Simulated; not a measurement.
Input:

Input:
```yaml
crystal:
  lattice:
    - [2.8448079596, 0.0, 0.0]
    - [0.0, 2.8448079596, 0.0]
    - [0.0, 0.0, 2.8448079596]
  atoms:
    - { symbol: Fe, position: [0.0, 0.0, 0.0] }
    - { symbol: Co, position: [0.5, 0.5, 0.5] }
kpoints:
  mp_grid: { grid: [14, 14, 14] }
  band_path:
    path:
      - [[0.0, 0.0, 0.0], [0.0, 0.5, 0.0], [0.5, 0.5, 0.0], [0.0, 0.0, 0.0], [0.5, 0.5, 0.5], [0.0, 0.5, 0.0]]  # Γ-X-M-Γ-R-X
      - [[0.5, 0.5, 0.5], [0.5, 0.5, 0.0]]  # R-M
    npoints: 18
basis: { xc_grid: 2 }
hamiltonian:
  xc: pbe
  pseudopotentials: { paw: { folder: ./paw }, kind: paw }
magnetization: { spin_polarized: true }
scf:
  n_extra_bands: 10
  convergence: { dr2_threshold: 0.0000000001 }
  occupations: { method: gaussian, width: 0.1 }
checkpoint: { write: metal.run }
output:
  forces: true
  stress: true
  eigenvalues: true
  cutoff_correction: 700 eV
  dos:
    e_range: [-15.0, 12.0]
    de: 0.05
    nscf_kmesh: { grid: [22, 22, 22] }
    projected: { site_lists: { cell: [Co, Fe] } }
```

Output (shortened):

```
Pseudopotential: Fe, paw, valence charge 16
Pseudopotential: Co, paw, valence charge 17
Functional definition: PBE
Crystal: 2 atoms, lattice volume = 23.023 Å³
Basis set: ecut = 420 eV, 461 PW (Γ), exchange–correlation on 40×40×40 points (8 copies of the dense FFT grid, shifted against one another)
Bands: 27, of which v1, the nominal top of the filled ones, is band 17 counted from 1 (16 counted from 0)
Symmetry: 48 space group operations
Space group: Pm-3m (ITA 221), of the structure as read, at distance tolerance 2.8e-5 Å
k-points: 120 of 2744
SCF iter   1: F=—  HF=-9606.423565 eV  |F-HF|=—  |Δ(HF+E_count)|=         —  Δρ=1.00e-1 (↑2.29e-2 ↓1.00e-1)  dr2=2.01e0  dr2_m=4.60e-1  M=4.717 μB ∫|m|=4.805 μB  β_m=0.30  ethr=3.10e-3  ⟨swp⟩=5.6  Hψ=25947  notcnv=0  defer=92
Mixer restart at iter 1: flushing history
preconditioner: auto → none
SCF iter   2: F=—  HF=-9605.719295 eV  |F-HF|=—  |Δ(HF+E_count)|=   7.04e-1  Δρ=4.90e-2 (↑3.44e-2 ↓4.90e-2)  dr2=2.15e-1  dr2_m=3.05e-1  M=4.734 μB ∫|m|=4.861 μB  β_m=0.40  ethr=3.10e-3  ⟨swp⟩=2.6  Hψ=11104  notcnv=0  defer=959
SCF iter   3: F=—  HF=-9606.240889 eV  |F-HF|=—  |Δ(HF+E_count)|=   5.22e-1  Δρ=2.70e-2 (↑2.70e-2 ↓2.22e-2)  dr2=8.82e-2  dr2_m=9.95e-2  M=4.669 μB ∫|m|=4.846 μB  β_m=0.50  ethr=6.52e-4  ⟨swp⟩=2.7  Hψ=10307  notcnv=0  defer=968
SCF iter   4: F=—  HF=-9606.568378 eV  |F-HF|=—  |Δ(HF+E_count)|=   3.27e-1  Δρ=3.02e-2 (↑2.30e-2 ↓3.02e-2)  dr2=4.16e-1  dr2_m=2.16e-2  M=4.605 μB ∫|m|=4.806 μB  β_m=0.44  ethr=2.67e-4  ⟨swp⟩=2.5  Hψ=12538  notcnv=0  defer=954
SCF iter   5: F=—  HF=-9606.719116 eV  |F-HF|=—  |Δ(HF+E_count)|=   1.51e-1  Δρ=8.45e-3 (↑8.45e-3 ↓6.72e-3)  dr2=2.87e-2  dr2_m=2.18e-3  M=4.564 μB ∫|m|=4.800 μB  β_m=0.72  ethr=2.67e-4  ⟨swp⟩=2.3  Hψ=10518  notcnv=0  defer=955
SCF iter   6: F=—  HF=-9606.780294 eV  |F-HF|=—  |Δ(HF+E_count)|=   6.12e-2  Δρ=1.99e-3 (↑1.01e-3 ↓1.99e-3)  dr2=9.53e-4  dr2_m=1.12e-4  M=4.536 μB ∫|m|=4.800 μB  β_m=0.71  ethr=8.69e-5  ⟨swp⟩=2.0  Hψ=11137  notcnv=0  defer=953
SCF iter   7: F=—  HF=-9606.780453 eV  |F-HF|=—  |Δ(HF+E_count)|=   1.59e-4  Δρ=6.71e-4 (↑1.63e-4 ↓6.71e-4)  dr2=1.13e-4  dr2_m=1.90e-5  M=4.538 μB ∫|m|=4.801 μB  β_m=0.86  ethr=2.89e-6  ⟨swp⟩=2.0  Hψ=8376  notcnv=0  defer=951
SCF iter   8: F=—  HF=-9606.780470 eV  |F-HF|=—  |Δ(HF+E_count)|=   1.70e-5  Δρ=1.89e-4 (↑1.15e-4 ↓1.89e-4)  dr2=1.21e-5  dr2_m=1.17e-6  M=4.538 μB ∫|m|=4.801 μB  β_m=0.85  ethr=3.43e-7  ⟨swp⟩=1.6  Hψ=7637  notcnv=0  defer=951
SCF iter  14: F=-9606.780467 eV  HF=-9606.780467 eV  |F-HF|=3.27e-11  |Δ(HF+E_count)|=  1.09e-11  Δρ=3.20e-7 (↑7.83e-8 ↓3.20e-7)  dr2=3.36e-11  dr2_m=3.11e-12  M=4.538 μB ∫|m|=4.802 μB  ethr=1.00e-12  ⟨swp⟩=7.0  Hψ=27429  notcnv=0
SCF 1 converged in 14 iterations: F = -9606.780467 eV  dr2 = 3.36e-11
NSCF: frozen V_eff on 110 k-points
NSCF: frozen V_eff on 364 k-points
SCF converged after 14 iterations
Magnetization: 4.5378 μB (18.7689 up, 14.2311 down)
Absolute magnetization: 4.8035 μB (∫|ρ↑−ρ↓|, with the PAW one-centre terms)
Spin contamination: 0.0812 ħ² per cell (⟨S²⟩ above its minimum at these occupations)
Per-site moments (μB) at R_I (Å): [(2.80953935658518, 1.0162663342844824), (1.8313944704640688, 1.0162663342844824)]
Free energy (F): -9606.780467 eV
Harris-Foulkes:  -9606.780467 eV  (|F-HF|=3.27e-11)
Internal energy: -9606.773757 eV  (E = F + TS)
E sigma→0 (E₀):  -9606.777112 eV
Entropy (-TS):   -0.006710 eV (-3.355 meV/atom)
Estimated correction to a cutoff of 700 eV: -0.009677 eV
Fermi energy:    18.314546 eV
--- Per-component energies (eV) ---
  E_band       = -482.777120
  E_kinetic    = 619.550780
  E_local      = -4866.486034  (includes V_loc(G=0)·N_el)
  E_nonlocal   = 724.128034
  E_hartree    = 2089.247363
  E_xc         = -202.302380
  E_vxc        = -260.050046  (∫ρ·V_xc dr)
  E_paw        = -2953.268753  (= ΣΔE_a)
  E_vpaw       = -878.413249  (= ΣTr[D̂ρ^β])
  E_aug_tail   = -0.001192  (compensation charges beyond the density's cutoff)
  E_ewald      = -5017.641572
  E_smearing   = -0.006710  (= −TS)
  E_closure    =  0.000000  (closes the sum)
  Σ components = -9606.780467   (vs F -9606.780467, Δ=0.00e0)
  [band-id]    e_kinetic+e_local+e_nonlocal+2·e_hartree+e_vxc+e_vpaw+e_augmentation_tail = -482.776983   (vs E_band -482.777120, Δ=1.37e-4)
--- Forces (eV/Å), atoms counted from 1 ---
  atom   1  Fe     0.00000000     0.00000000     0.00000000
  atom   2  Co     0.00000000     0.00000000     0.00000000
  max |Σ_I F_I| component: 0.0 eV/Å
--- Stress (GPa, compression-positive) ---
        0.016738       0.000000       0.000000
        0.000000       0.016738       0.000000
        0.000000       0.000000       0.016738
  P = ⅓ Tr σ = 0.0167 GPa (0.167 kbar)
--- Band table (eV; the first three rows and the last of 240) ---
  k-point 0 ↑: bands = ["-78.1700", "-70.6802", "-41.4108", "-41.4108", "-41.4108", "-36.6848", "-36.6848", "-36.6848", "9.1625", "12.8540", "12.8540", "15.1772", "15.1772", "15.1772", "16.2760", "16.2760", "17.3942", "17.3942", "17.3942", "27.2645", …
  k-point 1 ↑: bands = ["-78.1699", "-70.6800", "-41.4125", "-41.4105", "-41.4105", "-36.6879", "-36.6847", "-36.6847", "9.2666", "12.8959", "12.8967", "15.1765", "15.1765", "15.2039", "16.2338", "16.2928", "17.3141", "17.3141", "17.3656", "26.4897", …
  k-point 2 ↑: bands = ["-78.1694", "-70.6794", "-41.4175", "-41.4097", "-41.4097", "-36.6968", "-36.6845", "-36.6845", "9.5745", "13.0155", "13.0199", "15.1777", "15.1777", "15.2829", "16.1087", "16.3417", "17.0956", "17.0956", "17.2811", "24.8516", …
  k-point 119 ↓: bands = ["-75.9046", "-67.3702", "-39.2467", "-39.2467", "-39.2467", "-33.5259", "-33.5259", "-33.5259", "15.6265", "15.6265", "15.6265", "16.0197", "16.0197", "16.0197", "18.9458", "18.9458", "19.8395", "19.8395", "26.6323", "26.6323", …
```

Cost: around 22 core-seconds (rough) on shared cores.

Symmetry was held in the PBE relaxation. The run started spin-polarised, with moments on both sites (left out of the input above). Spin order of the final state: ferromagnetic, chosen from 5 collinear starts compared on coarse meshes (ties went to the first, and starts can fall back to one state), not a proven ground state. Textbook magnetic order: ferromagnetic.

Potentials: the earlier of the program's two PAW sets.

The program is a plane-wave DFT code.
